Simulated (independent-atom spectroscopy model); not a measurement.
## X-ray reflectivity of Ir / Hf / Co / SrTiO₃

Simulated: specular X-ray reflectivity by Parratt recursion with Névot-Croce roughness and Henke factors; no beam divergence or background; θ is the grazing angle of incidence, not 2θ. Photon energy 8047.8 eV; layers from the top.

```tsv
layer	density (g/cm³)	thickness (nm)	roughness of its top (nm)
Ir	20.75	13.1	0.17
Hf	12.42	29.5	0.23
Co	8.63	3.69	0.32
SrTiO₃	5.12	substrate	0.7
```

```
θ (°)  log₁₀ R
 0.07    -0.01
 0.09    -0.01
 0.11    -0.02
 0.13    -0.02
 0.15    -0.02
 0.17    -0.03
 0.19    -0.03
 0.21    -0.03
 0.23    -0.04
 0.25    -0.04
 0.27    -0.04
 0.29    -0.05
 0.31    -0.05
 0.33    -0.06
 0.35    -0.06
 0.37    -0.07
 0.39    -0.08
 0.41    -0.08
 0.43    -0.09
 0.45    -0.10
 0.47    -0.12
 0.49    -0.13
 0.51    -0.16
 0.53    -0.19
 0.55    -0.24
 0.57    -0.30
 0.59    -0.40
 0.61    -0.56
 0.63    -0.80
 0.65    -1.05
 0.67    -1.22
 0.69    -1.24
 0.71    -1.16
 0.73    -1.12
 0.75    -1.14
 0.77    -1.19
 0.79    -1.29
 0.81    -1.42
 0.83    -1.59
 0.85    -1.78
 0.87    -1.99
 0.89    -2.11
 0.91    -2.03
 0.93    -1.93
 0.95    -1.89
 0.97    -1.86
 0.99    -1.79
 1.01    -1.76
 1.03    -1.82
 1.05    -1.95
 1.07    -2.07
 1.09    -2.12
 1.11    -2.24
 1.13    -2.49
 1.15    -2.77
 1.17    -2.68
 1.19    -2.53
 1.21    -2.54
 1.23    -2.55
 1.25    -2.42
```

The reflectivity stays below one half from 0.57° on. Away from its ends the grid shows 3 minima deeper than 0.02 in log₁₀ R, and log₁₀ R is -2.4 at 1.25°.
